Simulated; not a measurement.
# Computed properties of PmMg

PmMg:
```yaml
crystal:
  lattice:
    - [3.91675, 0.00000, 0.00000]
    - [0.00000, 3.91675, 0.00000]
    - [0.00000, 0.00000, 3.91675]
  atoms:
    - { symbol: Pm, position: [0.50000, 0.50000, 0.50000] }
    - { symbol: Mg, position: [0.00000, 0.00000, 0.00000] }
```

Space group Pm-3m (No. 221), CsCl type; conventional cell a = b = c = 3.9167 Å, α = β = γ = 90.00°.

Method: DFT-r²SCAN with PAW potentials. Geometry: relaxed at this level of theory. Other levels are named where they apply.

### Cell and energy

| Quantity | Value |
|---|---|
| Volume per atom | 30.04 Å³ |
| Density | 4.68 g/cm³ |

### Electronic structure

| Item | Value |
|---|---|
| Electronic character | metallic (no gap) |
| Density of states at the Fermi level | 0.72 states/eV per atom (mean over ±0.08 eV) |

### Magnetism

| Property | Result |
|---|---|
| Magnetic order | ferromagnetic |
| Net moment | 2.50 μB per atom |

The first step of the workflow began from a Materials Project structure, measured or hypothetical; the Crystallography Open Database copy checked does not list it. With Pm and Mg taken as one species the cell has the higher symmetry Im-3m, so it may be an ordered model of a mixed-site phase. Its standing as an ambient phase is unchecked. The r²SCAN relaxation kept the symmetry of its start; its stability against distortions is not shown here. The run started spin-polarised. Spin order of the final state: ferromagnetic, chosen from 3 collinear starts compared on coarse meshes (ties went to the first, and starts can fall back to one state), not a proven ground state. Caveat: open 4f shells can settle in a state that is not the lowest. Other orbital occupations within this spin state were not tried. No Hubbard U is applied. Scalar-relativistic: spin–orbit coupling is off unless named, which matters more the heavier the elements.

Potentials: the later of the program's two PAW sets.
